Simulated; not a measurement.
Re:
```xyz
3
Lattice="1.3803 0.7969 6.6854 -1.3803 0.7969 6.6854 0.0000 -1.5939 6.6854" Properties=species:S:1:pos:R:3 pbc="T T T"
Re     0.0000     0.0000     0.0000
Re     0.0000     0.0000     4.4593
Re     0.0000     0.0000    15.5969
```

Relaxed with r²SCAN. Special points in fractions of this cell's reciprocal vectors: Γ (0.000, 0.000, 0.000); T (0.500, 0.500, 0.500); H2 (0.824, 0.176, 0.500); H0 (0.500, -0.176, 0.176); L (0.500, 0.000, 0.000); S0 (0.338, -0.338, 0.000); S2 (0.662, 0.000, 0.338); F (0.500, 0.000, 0.500).

Task: List the band energies nearest the Fermi level at these points for plane-wave PAW r²SCAN.

Result: In eV from the Fermi level; about four levels below and three above (degenerate sets whole), none deeper than 8.9 eV; points with the same levels are listed once.

| k | below | above |
|---|---|---|
| Γ | -1.58 -1.58 -1.21 -1.21 | 0.65 0.65 2.73 2.73 |
| T | -1.66 -1.66 -1.26 -1.26 | 0.42 1.21 1.21 |
| H2 | -2.43 -2.29 -2.26 -0.18 | 0.30 2.01 3.27 |
| L | -2.16 -2.08 -1.71 -0.35 | 1.78 1.97 2.02 |
| S0 | -2.41 -2.35 -2.30 -0.16 | 0.31 2.01 3.25 |
| F | -1.11 -1.01 -0.91 -0.71 | 1.46 4.10 4.25 |

Space group R-3m (9R (Sm type)). The first step of the workflow began from a Materials Project structure, measured or hypothetical; the Crystallography Open Database copy checked does not list it. It is not the phase usual at ambient conditions (space group No. 194). The cell was relaxed with r²SCAN under the symmetry of its start; its stability against distortions is not shown here. The run is not spin-polarised. Scalar-relativistic: spin–orbit coupling is off unless named, which matters more the heavier the elements.

Potentials: the later of the program's two PAW sets.
